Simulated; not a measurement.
Data:

LiCl:
```
LiCl
1.0
    0.00000     2.55614     2.55614
    2.55614     0.00000     2.55614
    2.55614     2.55614     0.00000
Li Cl
1 1
Direct
  0.00000   0.00000   0.00000
  0.50000   0.50000   0.50000
```

This is the r²SCAN-relaxed structure.

**Question.** All from r²SCAN in a plane-wave PAW code, unless another level is named. Predict the electronic dielectric constant ε∞ (DFPT).

**Answer.** 2.83.

**Question.** Predict the static dielectric constant ε0 (ions relaxed, cell fixed).

**Answer.** 12.2.

**Question.** Give the Bader charges.

**Answer.** Li +0.91, Cl -0.91 e.

**Question.** And the Born charges (a third of the trace)?

**Answer.** Li +1.17, Cl -1.17 e.

Space group Fm-3m (rock salt). The r²SCAN relaxation kept the symmetry of its start; phonons on a q-mesh show no instability.

Potentials: the later of the program's two PAW sets.
